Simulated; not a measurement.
### Question
YAl₂Si₂ in space group P-3m1 (No. 164; Y on 1a, Al on 2d, Si on 2d) is relaxed with DFT-PBE with PAW potentials. What lattice parameters of the conventional cell result?

### Answer
a = 4.211 Å, c = 6.562 Å.

### Question
Give the free coordinates with the occupied sites.

### Answer
In one choice of origin and axes:

```csv
atom,site,symmetry,x,y,z
Y,1a,-3m.,0.0000,0.0000,0.0000
Al,2d,3m.,0.6667,0.3333,0.3549
Si,2d,3m.,0.3333,0.6667,0.2599
```

### Question
Is it a metal or does it have a gap at this level?

### Answer
No gap at this level.

The first step of the workflow began from a Materials Project structure, measured or hypothetical; the Crystallography Open Database files this formula in space group No. 164, but the cells were not matched. Its standing as an ambient phase is unchecked. The PBE relaxation kept the symmetry of its start; whether a distortion lowers the energy is not shown. The run is not spin-polarised. Spin–orbit coupling is left out wherever it is not named.

Potentials: the later of the program's two PAW sets.
